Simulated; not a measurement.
According to PBEsol (plane waves, PAW), AlN in the rock salt structure (Fm-3m) relaxes to a = 4.045 Å. Al has 6 nearest neighbours from 2.02 Å (octahedral); N has 6 nearest neighbours from 2.02 Å (octahedral). Against the elements it lies at -1.36 eV/atom, with no fitted shifts.

It is gapped at this level: 4.55 eV (indirect). The valence maximum lies at Γ and the conduction minimum at X (3 equivalent valleys). HSE06 on the same cell gives 6.02 eV. The electron mass is 0.33, 0.33, 0.58 mₑ (principal values).

An equation-of-state fit gives a bulk modulus of 263 GPa. The relaxed-ion elastic constants in GPa are C11 = 453, C12 = 168, C44 = 312. The elastic constants imply a Debye temperature near 1210 K. Perturbation theory gives ε∞ = 5.17. Born charges are Al +2.97, N -2.97 e.

This is a known high-pressure phase of the composition, computed here at zero pressure and temperature. The PBEsol relaxation kept the symmetry of its start; its stability against distortions is not shown here. The references are the lowest solids computed at this level, not always the standard phases (solids in place of the gases).

Potentials: the later of the program's two PAW sets.
